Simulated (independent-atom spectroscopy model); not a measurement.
Simulated: refractive index n = 1 − δ + i β from Henke atomic scattering factors, independent atoms; the tables cover 30 eV to 30 keV.

The intended calculation: Li₄Ni₃Sn₅O₁₆, density 5.538 g/cm³, photon energy 22162.9 eV.

Task: This was typed. What does the program do?

```yaml
formula: Li16Ni5Sn3O4
density: 5.538   # g/cm3
photon_energy: 22162.9   # eV
```

Result: It runs and returns δ = 2.091e-06, β = 3.649e-08. The atom counts were typed in reverse order, Li₁₆Ni₅Sn₃O₄ for Li₄Ni₃Sn₅O₁₆. The sound input gives δ = 2.086e-06 and β = 3.058e-08.
